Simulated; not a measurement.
**Sb5Se and its competing phases**

These are results of DFT PBE, scalar-relativistic, plane waves, PAW, not measurements. All cells share a 420 eV cutoff and Γ-centred k meshes spaced at most about 0.3 Å⁻¹ (about 0.25 or finer for metals, 2π included). No spin polarisation.

Energies over the elements count from the elements' standard structures at the same level, with no fitted energy shifts.

These are static total energies at zero pressure. Weakly bound directions are ill-defined at this level, which has no dispersion term (Sb2Se3 Pnma). Spin–orbit coupling, which can matter for Sb, is left out. The reference form of Se is held partly by dispersion forces, which this level lacks.

The competitors are the elements and 2 reference phases of this chemical system (from databases or known types: Sb2Se3, SbSe), relaxed at the same level; other known phases may be missing.

The candidate was reached from: Be5Pd type (F-43m).

Space group F-43m (No. 216). a = 8.764 Å, b = 8.764 Å, c = 8.764 Å, α = 90.00°, β = 90.00°, γ = 90.00°
```
atom  site  symmetry       x       y       z
  Sb    4d      -43m  0.2500  0.2500  0.7500
  Sb   16e       .3m  0.1269  0.3731  0.1269
  Se    4a      -43m  0.0000  0.0000  0.0000
```

Question: Into what would it decompose?

Answer: Its formation energy is 0.469 eV/atom. The lowest competing mixture at this composition is this:

```json
{"phase": "Sb", "space group": "-", "source": "element", "share of atoms": "0.7222", "ΔE_f (eV/atom)": "-0.0015"}
{"phase": "Sb2Se3", "space group": "Pnma (No. 62)", "source": "Materials Project", "share of atoms": "0.2778", "ΔE_f (eV/atom)": "-0.263"}
```

The lowest database cell of Sb (-0.0015) lies slightly below the reference, hence the non-zero entry.

The mixture lies at -0.074 eV/atom, and the candidate lies 0.54 eV/atom above it. The candidate matches no cell in the subsets of the Crystallography Open Database and the Materials Project at hand. A phase this far over the hull is unlikely to be made. It holds Sb–Sb bonds in all directions (shortest 3.05 Å).
